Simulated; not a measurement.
The calculation used DFT PBE, scalar-relativistic, plane waves, PAW. Settings: cutoff 420 eV, Γ-centred meshes spaced at most about 0.3 Å⁻¹, and about 0.25 Å⁻¹ or finer for metals (2π included), Gaussian smearing. Collinear spin in cells that started with moments and kept them past the coarse steps, no spin elsewhere.

Temperature and zero-point effects are left out. All come from trial cells, and lower structures may exist.

Question: These unrelaxed guesses for BaReH6 are each relaxed within their symmetry. Order them by the energy at which they end, lowest first.
1.

Space group P4/mmm (No. 123). a = 3.742 Å, b = 3.742 Å, c = 6.753 Å, α = 90.00°, β = 90.00°, γ = 90.00°
```
atom  site  symmetry       x       y       z
  Ba    1a     4/mmm  0.0000  0.0000  0.0000
  Re    1b     4/mmm  0.0000  0.0000  0.5000
   H    2h       4mm  0.5000  0.5000  0.1509
   H    4i      2mm. 0.0000  0.5000  0.6726
```

2.

Space group Fm-3m (No. 225). a = 7.688 Å, b = 7.688 Å, c = 7.688 Å, α = 90.00°, β = 90.00°, γ = 90.00°
```json
{"atom": "Ba", "site": "4a", "symmetry": "m-3m", "x": "0.0000", "y": "0.0000", "z": "0.0000"}
{"atom": "Re", "site": "4b", "symmetry": "m-3m", "x": "0.5000", "y": "0.0000", "z": "0.0000"}
{"atom": "H", "site": "24e", "symmetry": "4m.m", "x": "0.5000", "y": "0.7629", "z": "0.0000"}
```

3.

Space group P6/mmm (No. 191). a = 4.228 Å, b = 4.228 Å, c = 5.695 Å, α = 90.00°, β = 90.00°, γ = 120.00°
```
atom  site  symmetry       x       y       z
  Ba    1b     6/mmm  0.0000  0.0000  0.5000
  Re    1a     6/mmm  0.0000  0.0000  0.0000
   H    3f       mmm  0.5000  0.0000  0.0000
   H    3g       mmm  0.5000  0.0000  0.5000
```

Answer: 2 (ends in Fm-3m, 0 meV/atom), 1 (ends in P4/mmm, 61 meV/atom), 3 (ends in P6/mmm, 1.00 eV/atom). Even the lowest end lies +0.19 eV/atom against the elements.

Weakly bound directions are ill-defined at this level, which has no dispersion term (P4/mmm), and this can change margins and order among such cells. These runs have no spin–orbit coupling, which can matter for Re. With hydrogen, zero-point motion can shift such differences by 10 meV/atom or more. Another magnetic order may lie lower. Cells relaxed within their symmetry can be saddle points. Some candidate types were left out of the draw beforehand, so a known form may be missing.

Run times: 3 of the runs behind this (PBE cell relaxation; inputs of 8 atoms) needed 49 s to 2 min of wall time each, on one thread of Arm Neoverse N1. Launch command: `dft run input.yaml --threads 1 --pin off --max-ram 2560MiB --backend cpu --events-out ev --progress --plain --runs-dir out`. The hosts were shared with other jobs. The program was a development build.
